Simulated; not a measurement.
ReTe₂ (R-3m), relaxed with PBE+D3(BJ) (plane waves, PAW): a = 3.3853 Å, b = 3.3853 Å, c = 20.7172 Å, α = 90.00°, β = 90.00°, γ = 120.00°.

```
Property        Result
--------------  ------
ΔH_f (eV/atom)    0.29
```

Task: The same phase is relaxed and computed with LDA in the same code. What are the cell and these values now?

Result: a = 3.3584 Å, b = 3.3584 Å, c = 20.8608 Å, α = 90.00°, β = 90.00°, γ = 120.00°.

* **ΔH_f (eV/atom)**: 0.28

Constructed cells (a structure type filled with these elements, in neither database checked): ReTe2, R-3m (Re on 3a, Te on 6c). Weakly bound layers, chains or molecules computed without a dispersion correction, so cells and soft constants are ill determined: ReTe2, R-3m (Re on 3a, Te on 6c) with LDA. All cells were relaxed under the symmetry of their starts (and spin orders); stability against distortions was not tested throughout. Rows with no word on spin ran without spin polarisation. Spin–orbit coupling is left out wherever it is not named.

Potentials: the later of the program's two PAW sets.

The program is a plane-wave DFT code.

Formation energies count from the lowest solids of the elements computed at the same level, not from gases.
